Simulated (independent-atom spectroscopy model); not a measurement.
Simulated: specular X-ray reflectivity by Parratt recursion with Névot-Croce roughness and Henke factors; no beam divergence or background; θ is the grazing angle of incidence, not 2θ. Photon energy 17479.3 eV (λ = 0.7093 Å).

Task: A film of CaF₂ lies on Al₂O₃ (density 3.95 g/cm³, roughness 0.54 nm). What thickness, density and surface roughness give this curve?

(θ (°), log₁₀ R): (0.100, -0.01), (0.150, -1.65), (0.200, -2.39), (0.250, -2.42), (0.300, -2.77), (0.350, -3.40), (0.400, -4.39), (0.450, -4.41), (0.500, -4.24), (0.550, -4.43), (0.600, -4.96), (0.650, -6.17), (0.700, -6.25), (0.750, -5.76), (0.800, -5.85), (0.850, -6.25), (0.900, -6.92), (0.950, -7.23), (1.000, -7.08), (1.050, -7.16), (1.100, -7.44), (1.150, -7.79), (1.200, -8.06), (1.250, -8.21), (1.300, -8.38), (1.350, -8.61), (1.400, -8.87)

Result: The curve was made with thickness 7.66 nm, density 2.98 g/cm³ and roughness 0.89 nm. In a fit the fringe spacing fixes the thickness, the fringe contrast the density (the film is lighter than the substrate, whose critical angle can dominate), and the decay at high angle the roughness. Three successive clear minima on this grid, from 0.45° to 0.95°, give λ/(2Δsin θ) ≈ 8.1 nm without a refraction correction.
